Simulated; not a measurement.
Ni$_{3}$N, in the lowest of the structures calculated here: P6₃22 (No. 182), hP8; a = b = 4.548 Å, c = 4.235 Å, α = β = 90.00°, γ = 120.00°; Ni 6g (0.329, 0.329, 0.000); N 2d (0.667, 0.333, 0.250). Method: PBEsol (plane waves to 420 eV, PAW, scalar-relativistic). Element references, the lowest calculated here: Ni (Fm-3m, ferromagnetic), N (Pa-3); gases are represented by their molecular solids.

Total energies (eV/atom, σ → 0; comparable only within this code, potentials and settings):

| phase | E (eV/atom) |
|---|---|
| Ni3N (P6₃22) | -4448.396 |
| Ni (Fm-3m) | -5804.974 |
| N (Pa-3) | -378.482 |

What is the formation energy of this P6₃22 form of Ni3N from the elements?

E_f = -4448.396 − [3 × (-5804.974) + 1 × (-378.482)] / 4 = -0.05 eV/atom (-0.2 eV per formula unit).

Static energies, no anion corrections, no zero-point energy. Values are rounded to 0.01 eV/atom. The compounds carry no spin polarisation. A magnetic state may lie lower.
